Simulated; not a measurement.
NbCo$_{2}$:
```
CELL_PARAMETERS angstrom
      4.79196     0.00000     0.00000
     -2.39598     4.14996     0.00000
      0.00000     0.00000     7.89819
ATOMIC_POSITIONS crystal
  Nb 0.33333 0.66667 0.44031
  Nb 0.66667 0.33333 0.55969
  Nb 0.66667 0.33333 0.94031
  Nb 0.33333 0.66667 0.05969
  Co 0.00000 0.00000 0.50000
  Co 0.00000 0.00000 0.00000
  Co 0.83091 0.16909 0.25000
  Co 0.16909 0.83091 0.75000
  Co 0.66181 0.83091 0.75000
  Co 0.33819 0.16909 0.25000
  Co 0.83091 0.66181 0.25000
  Co 0.16909 0.33819 0.75000
```
The run is spin-polarised; directions of the spins, atom by atom: ↑ ↑ ↑ ↑ ↑ ↑ ↑ ↑ ↑ ↑ ↑ ↑.

Relaxed with r²SCAN. Special points in fractions of this cell's reciprocal vectors: Γ (0.000, 0.000, 0.000); M (0.500, 0.000, 0.000); K (0.333, 0.333, 0.000); A (0.000, 0.000, 0.500); L (0.500, 0.000, 0.500); H (0.333, 0.333, 0.500).

Q: List the band energies nearest the Fermi level at these points for DFT-r²SCAN with PAW potentials.

A: In eV from the Fermi level; about four levels below and three above (degenerate sets whole), none deeper than 8.9 eV; points with the same levels are listed once.

| k | below | above |
|---|---|---|
| Γ ↑ | -0.54 -0.54 -0.49 -0.45 -0.45 | 0.06 0.06 0.51 0.51 |
| M ↑ | -0.71 -0.22 -0.14 -0.09 | 0.07 0.24 0.41 |
| K ↑ | -0.53 -0.16 -0.16 -0.13 | 0.33 0.90 0.90 |
| A ↑ | -0.12 -0.12 -0.12 -0.12 | 0.99 0.99 3.26 3.26 3.26 3.26 |
| L ↑ | -0.66 -0.66 -0.11 -0.11 | 0.16 0.16 0.57 0.57 |
| H ↑ | -0.39 -0.39 -0.13 -0.13 | 0.93 0.93 1.09 1.09 |
| Γ ↓ | -0.12 -0.12 -0.12 -0.09 -0.09 | 0.05 0.05 0.29 0.29 |
| M ↓ | -1.17 -1.15 -0.24 -0.23 | 0.19 0.22 0.24 |
| K ↓ | -0.56 -0.56 -0.17 -0.15 -0.15 | 0.65 0.65 0.83 0.83 |
| A ↓ | -0.04 -0.04 -0.04 -0.04 | 0.26 0.26 0.26 0.26 |
| L ↓ | -0.78 -0.78 -0.77 -0.77 -0.15 -0.15 | 0.10 0.10 0.34 0.34 |
| H ↓ | -0.64 -0.64 -0.63 -0.63 0.00 0.00 | 0.39 0.39 0.84 0.84 |

Space group P6_3/mmc. The workflow started from a Materials Project entry (that database holds measured and hypothetical structures alike); the Crystallography Open Database copy checked does not list it. COD files the formula under space group No. 227. Its standing as an ambient phase is unchecked. The r²SCAN relaxation kept the symmetry of its start; whether a distortion lowers the energy is not shown. Spin order of the final state: ferromagnetic, chosen from 3 collinear starts compared on coarse meshes (ties went to the first, and starts can fall back to one state), not a proven ground state. Other orbital occupations within this spin state were not tried. Scalar-relativistic: spin–orbit coupling is off unless named, which matters more the heavier the elements.

Potentials: the later of the program's two PAW sets.
